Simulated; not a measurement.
A relaxed structure of CdTe. Computed with PBE (plane waves to 420 eV, PAW, scalar-relativistic).

```
CELL_PARAMETERS angstrom
      4.67541     0.00000     0.00000
     -2.33771     4.04902     0.00000
      0.00000     0.00000     7.66532
ATOMIC_POSITIONS crystal
  Cd 0.66667 0.33333 0.99986
  Cd 0.33333 0.66667 0.49986
  Te 0.66667 0.33333 0.62534
  Te 0.33333 0.66667 0.12534
```

Q: Determine the symmetry and give the standard cell with its independent sites.

A: Space group P6₃mc (No. 186); a = 4.675 Å, b = 4.675 Å, c = 7.665 Å, α = 90.00°, β = 90.00°, γ = 120.00°

| atom | site | symmetry | x | y | z |
|---|---|---|---|---|---|
| Cd | 2b | 3m. | 0.3333 | 0.6667 | 0.4999 |
| Te | 2b | 3m. | 0.3333 | 0.6667 | 0.1253 |

This is the wurtzite type.

Q: Give the shortest distances between elements (the closest pairs, up to four, under 3.6 Å).

A: Cd–Te 2.87 Å.

```yaml
volume_per_atom: 36.28 Å³
```

No spin polarisation in the result.

The run could not lose the symmetry of its start.

The first start was generated by placing the elements on the sites of a structure type. Materials Project lists a structure of CdTe in the same space group, P6₃mc (No. 186); the sites were not compared with it, nor with measured phases. Known forms of CdTe include space group No. 216.
